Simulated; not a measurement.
MgSe (wurtzite, P6_3mc) is relaxed with the unnamed program at the PBE level (PAW). What lattice parameters of the conventional cell result?

a = 4.257 Å, c = 6.865 Å.

Give the free coordinates with the occupied sites.

In one choice of origin and axes:

| atom | site | symmetry | x | y | z |
|---|---|---|---|---|---|
| Mg | 2b | 3m. | 0.6667 | 0.3333 | 0.4980 |
| Se | 2b | 3m. | 0.3333 | 0.6667 | 0.3770 |

Is it a metal or does it have a gap at this level?

A gap of 2.56 eV, direct.

The workflow started from a Materials Project entry (that database holds measured and hypothetical structures alike); the Crystallography Open Database copy checked does not list it. COD files the formula under space group No. 225, so this cell is another polymorph or a model. Its standing as an ambient phase is unchecked. The cell was relaxed with PBE under the symmetry of its start; its stability against distortions is not shown here. Scalar-relativistic: spin–orbit coupling is off unless named, which matters more the heavier the elements.

Potentials: the earlier of the program's two PAW sets.
